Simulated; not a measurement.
EuFe2P2 in space group I4/mmm (No. 139; Eu on 2a, Fe on 4d, P on 4e), plane-wave PAW r²SCAN, all energies at zero smearing, with the estimated change up to a 700 eV cutoff added, with one set of potentials and settings (totals compare only within such a set). Cell of 5 atoms (1 Eu, 2 Fe, 2 P): -19274.287 eV.

```
element                                reference phase  E (eV/atom)
-------  ---------------------------------------------  -----------
Eu       P6_3/mmc, 2 atoms in the cell, spin-polarised   -8780.2119
Fe          Im-3m, 1 atoms in the cell, spin-polarised   -4485.8961
P                            Cmce, 4 atoms in the cell    -759.1646
```

Formation energy per atom, worked out: (-19274.287 − 1×(-8780.2119) − 2×(-4485.8961) − 2×(-759.1646))/5 = -0.791 eV/atom (-76 kJ per mol of atoms), at 0 K, without zero-point energy or fitted corrections.

The workflow started from a Materials Project entry (that database holds measured and hypothetical structures alike); the Crystallography Open Database copy checked does not list it. Its standing as an ambient phase is unchecked. The r²SCAN relaxation kept the symmetry of its start; its stability against distortions is not shown here. The final state is ferromagnetic, the only order run, not a proven ground state. Caveat: open 4f shells can settle in a state that is not the lowest. Other orbital occupations within this spin state were not tried. No Hubbard U is applied. The references are the lowest solids computed at this level, not always the standard phases. Scalar-relativistic: spin–orbit coupling is off unless named, which matters more the heavier the elements.

Potentials: the later of the program's two PAW sets.
